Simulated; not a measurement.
Unnamed-code input:

Unnamed-code input:
```yaml
crystal:
  lattice:
    - [0.0, 1.9351423708, 1.9351423708]
    - [1.9351423708, 0.0, 1.9351423708]
    - [1.9351423708, 1.9351423708, 0.0]
  atoms:
    - { symbol: Ir, position: [0.0, 0.0, 0.0] }
kpoints:
  mp_grid: { grid: [18, 18, 18] }
  band_path:
    path:
      - [[0.0, 0.0, 0.0], [0.5, 0.0, 0.5], [0.625, 0.25, 0.625]]  # Γ-X-U
      - [[0.375, 0.375, 0.75], [0.0, 0.0, 0.0], [0.5, 0.5, 0.5], [0.5, 0.25, 0.75], [0.5, 0.0, 0.5]]  # K-Γ-L-W-X
    npoints: 18
basis: { xc_grid: 2 }
hamiltonian:
  xc: pbe
  pseudopotentials: { paw: { folder: ./paw }, kind: paw }
scf:
  n_extra_bands: 8
  convergence: { dr2_threshold: 0.0000000001 }
  occupations: { method: gaussian, width: 0.1 }
checkpoint: { write: metal.run }
output:
  forces: true
  stress: true
  eigenvalues: true
  cutoff_correction: 700 eV
  dos:
    e_range: [-15.0, 12.0]
    de: 0.05
    nscf_kmesh: { grid: [28, 28, 28] }
    projected: { site_lists: { cell: [Ir] } }
```

Output (shortened):

```
Pseudopotentials: kind: paw
Pseudopotential: Ir, paw, valence charge 17
Functional definition: PBE
Crystal: 1 atoms, lattice volume = 14.493 Å³
Basis set: ecut = 420 eV, 283 PW (Γ), exchange–correlation on 40×40×40 points (8 copies of the dense FFT grid, shifted against one another)
Bands: 17, of which v1, the nominal top of the filled ones, is band 9 counted from 1 (8 counted from 0)
Symmetry: 48 space group operations
Space group: Fm-3m (ITA 225), of the structure as read, at distance tolerance 2.4e-5 Å
k-points: 195 of 5832
Initial density: superposition of atomic densities (chi_scale 0.1, normalization cell)
Initial wavefunctions: pseudopotential atomic-orbital guess
Eigensolver: davidson
Functional: x = pbe(κ = 0.804, μ = 0.2195149727645171), c = pbe(β = 0.06672455060314922)
SCF iter   1: F=—  HF=-11936.915026 eV  |F-HF|=—  |Δ(HF+E_count)|=         —  Δρ=4.78e-2  dr2=2.39e-1  ethr=3.10e-3  ⟨swp⟩=5.0  Hψ=16251  notcnv=0  defer=20
all-band conjugate gradients solve this SCF's bands
preconditioner: auto → none
SCF iter   2: F=—  HF=-11936.838525 eV  |F-HF|=—  |Δ(HF+E_count)|=   7.65e-2  Δρ=1.61e-2  dr2=7.98e-3  ethr=1.40e-3  ⟨swp⟩=2.4  Hψ=6193  notcnv=0  defer=600
SCF iter   3: F=—  HF=-11936.837451 eV  |F-HF|=—  |Δ(HF+E_count)|=   1.07e-3  Δρ=7.36e-3  dr2=1.78e-3  ethr=4.70e-5  ⟨swp⟩=1.0  Hψ=2715  notcnv=0  defer=600
SCF iter   4: F=—  HF=-11936.837260 eV  |F-HF|=—  |Δ(HF+E_count)|=   1.91e-4  Δρ=2.04e-4  dr2=2.13e-6  ethr=1.05e-5  ⟨swp⟩=1.0  Hψ=2715  notcnv=0  defer=600
SCF iter   5: F=—  HF=-11936.837262 eV  |F-HF|=—  |Δ(HF+E_count)|=   1.75e-6  Δρ=3.87e-5  dr2=1.12e-7  ethr=1.25e-8  ⟨swp⟩=2.0  Hψ=4371  notcnv=0  defer=600
SCF iter   6: F=—  HF=-11936.837262 eV  |F-HF|=—  |Δ(HF+E_count)|=   2.77e-8  Δρ=2.29e-6  dr2=2.68e-10  ethr=6.60e-10  ⟨swp⟩=2.5  Hψ=4403  notcnv=0  defer=600
SCF iter   7: F=-11936.837262 eV  HF=-11936.837262 eV  |F-HF|=0.00e0  |Δ(HF+E_count)|=  6.55e-11  Δρ=3.21e-7  dr2=7.24e-12  ethr=1.00e-12  ⟨swp⟩=8.0  Hψ=13281  notcnv=0
SCF 1 converged in 7 iterations: F = -11936.837262 eV  dr2 = 7.24e-12
NSCF: frozen V_eff on 110 k-points
NSCF: frozen V_eff on 624 k-points
SCF converged after 7 iterations
Free energy (F): -11936.837262 eV
Harris-Foulkes:  -11936.837262 eV  (|F-HF|=0.00e0)
Internal energy: -11936.831960 eV  (E = F + TS)
E sigma→0 (E₀):  -11936.834611 eV
Entropy (-TS):   -0.005303 eV (-5.303 meV/atom)
Estimated correction to a cutoff of 700 eV: -0.001722 eV
Fermi energy:    25.063208 eV
--- Per-component energies (eV) ---
  E_band       = -94.230555
  E_kinetic    = 539.456196
  E_local      = -1125.294484  (includes V_loc(G=0)·N_el)
  E_nonlocal   = 189.741633
  E_hartree    = 419.430128
  E_xc         = -230.175995
  E_vxc        = -256.608709  (∫ρ·V_xc dr)
  E_paw        = -9265.068800  (= ΣΔE_a)
  E_vpaw       = -280.385719  (= ΣTr[D̂ρ^β])
  E_aug_tail   = 0.000360  (compensation charges beyond the density's cutoff)
  E_ewald      = -2464.920998
  E_smearing   = -0.005303  (= −TS)
  E_closure    =  0.000000  (closes the sum)
  Σ components = -11936.837262   (vs F -11936.837262, Δ=0.00e0)
  [band-id]    e_kinetic+e_local+e_nonlocal+2·e_hartree+e_vxc+e_vpaw+e_augmentation_tail = -94.230466   (vs E_band -94.230555, Δ=8.89e-5)
--- Forces (eV/Å), atoms counted from 1 ---
  atom   1  Ir     0.00000000     0.00000000     0.00000000
  max |Σ_I F_I| component: 0.0 eV/Å
--- Stress (GPa, compression-positive) ---
       -0.000038       0.000000       0.000000
        0.000000      -0.000038       0.000000
        0.000000       0.000000      -0.000038
  P = ⅓ Tr σ =  0.0000 GPa ( 0.000 kbar)
  The stress holds the Pulay correction. Without it, at fixed plane waves, as pw.x and ABINIT print it: P = -0.0817 GPa
  The stress includes an estimate of the error left by incomplete SCF convergence (largest component -0.0004 GPa).
--- Band table (eV; the first three rows and the last of 195) ---
  k-point 0: bands = ["-67.8351", "-24.2788", "-24.2788", "-24.2788", "14.1527", "21.2804", "21.2804", "21.2804", "23.8739", "23.8739", "38.7060", "44.0781", "44.0781", "44.0781", "49.4485", "58.2124", "58.2124"]
  k-point 1: bands = ["-67.8334", "-24.3014", "-24.2819", "-24.2819", "14.2875", "21.2086", "21.3383", "21.3383", "23.8363", "23.8363", "38.9371", "43.4309", "44.3000", "44.3000", "50.2322", "56.5648", "57.4288"]
  k-point 2: bands = ["-67.8283", "-24.3664", "-24.2909", "-24.2909", "14.6785", "21.0244", "21.4900", "21.4900", "23.7542", "23.7542", "39.5729", "42.1060", "44.9473", "44.9473", "51.5832", "54.4084", "55.6071"]
  k-point 194: bands = ["-67.7571", "-24.7939", "-24.7219", "-24.5548", "18.9096", "19.8297", "20.8503", "23.3933", "26.4609", "32.9849", "33.2062", "34.4914", "38.0415", "49.2175", "49.9460", "52.0977", "57.7823"]
  band table: 17 of 17 bands, residual norms ≤ 1.0e-3 eV
```

Cost: roughly 11 core-seconds on shared cores.

The cell was relaxed with PBE under the symmetry of its start. The run is not spin-polarised. Spin–orbit coupling is left out wherever it is not named.

Potentials: the earlier of the program's two PAW sets.

The unnamed code is a plane-wave DFT program.
